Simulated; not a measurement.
C:
```yaml
crystal:
  lattice:
    - [1.22786, 0.70890, 7.30536]
    - [-1.22786, 0.70890, 7.30536]
    - [0.00000, -1.41781, 7.30536]
  atoms:
    - { symbol: C, position: [0.91926, 0.91926, 0.91926] }
    - { symbol: C, position: [0.08074, 0.08074, 0.08074] }
    - { symbol: C, position: [0.25259, 0.25259, 0.25259] }
    - { symbol: C, position: [0.74741, 0.74741, 0.74741] }
```

Relaxed with r²SCAN. Special points in fractions of this cell's reciprocal vectors: Γ (0.000, 0.000, 0.000); T (0.500, 0.500, 0.500); H2 (0.827, 0.173, 0.500); H0 (0.500, -0.173, 0.173); L (0.500, 0.000, 0.000); S0 (0.336, -0.336, 0.000); S2 (0.664, 0.000, 0.336); F (0.500, 0.000, 0.500).

### Question
List the band energies nearest the Fermi level at these points for r²SCAN (plane waves, PAW).

### Answer
In eV from the Fermi level; about four levels below and three above (degenerate sets whole), none deeper than 8.9 eV; … stands for higher levels left out; points with the same levels are listed once.

```csv
k,below,above
Γ,-3.27 -3.27 -3.27 -3.27,3.70 …
T,-3.28 -3.28 -3.27 -3.27,5.59 6.13 8.71 8.71
H2,-0.28 -0.27 -0.04,0.49 10.17 11.58
L,-6.89 -6.88 -2.89 -2.25,1.39 2.21 7.71
S0,-0.30 -0.20 -0.01,0.40 10.17 11.58
F,-6.89 -6.87 -2.63 -2.53,1.67 1.88 7.63
```

Space group R-3m. The first step of the workflow began from a Materials Project structure, measured or hypothetical; the Crystallography Open Database files this formula in space group No. 166, but the cells were not matched. It is not the phase usual at ambient conditions (space group No. 194, 227). Symmetry was held in the r²SCAN relaxation; whether a distortion lowers the energy is not shown. A crystal of weakly bound layers computed without a dispersion correction: the cell and the soft elastic constants depend strongly on that. The Fermi level of a semimetal is unsure by some 0.05 eV on such meshes.

Potentials: the later of the program's two PAW sets.
